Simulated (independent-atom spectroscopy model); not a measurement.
**X-ray reflectivity of ZrN / Si**

Simulated: specular X-ray reflectivity by Parratt recursion with Névot-Croce roughness and Henke factors; no beam divergence or background; θ is the grazing angle of incidence, not 2θ. Photon energy 8047.8 eV; layers from the top.

```
layer  density (g/cm³)  thickness (nm)  roughness of its top (nm)
  ZrN             6.98            27.5                       0.75
   Si             2.33       substrate                       0.61
```

| θ (°) | log₁₀ R |
| --- | --- |
| 0.09 | -0.01 |
| 0.13 | -0.02 |
| 0.17 | -0.02 |
| 0.21 | -0.03 |
| 0.25 | -0.04 |
| 0.29 | -0.06 |
| 0.33 | -0.10 |
| 0.37 | -0.33 |
| 0.41 | -0.94 |
| 0.45 | -1.03 |
| 0.49 | -2.00 |
| 0.53 | -1.39 |
| 0.57 | -1.78 |
| 0.61 | -2.64 |
| 0.65 | -1.93 |
| 0.69 | -2.10 |
| 0.73 | -3.17 |
| 0.77 | -2.58 |
| 0.81 | -2.39 |
| 0.85 | -2.89 |
| 0.89 | -3.68 |
| 0.93 | -2.85 |
| 0.97 | -2.89 |
| 1.01 | -3.69 |
| 1.05 | -3.74 |
| 1.09 | -3.20 |
| 1.13 | -3.39 |
| 1.17 | -4.52 |
| 1.21 | -3.94 |
| 1.25 | -3.58 |
| 1.29 | -3.87 |
| 1.33 | -5.46 |
| 1.37 | -4.22 |
| 1.41 | -3.96 |
| 1.45 | -4.34 |
| 1.49 | -6.53 |
| 1.53 | -4.53 |
| 1.57 | -4.35 |
| 1.61 | -4.81 |
| 1.65 | -6.68 |
| 1.69 | -4.86 |
| 1.73 | -4.74 |
| 1.77 | -5.26 |
| 1.81 | -6.58 |
| 1.85 | -5.21 |
| 1.89 | -5.14 |
| 1.93 | -5.71 |
| 1.97 | -6.65 |
| 2.01 | -5.58 |
| 2.05 | -5.54 |

The reflectivity stays below one half from 0.37° on. Away from its ends the grid shows 11 minima deeper than 0.02 in log₁₀ R, and log₁₀ R is -5.5 at 2.05°.
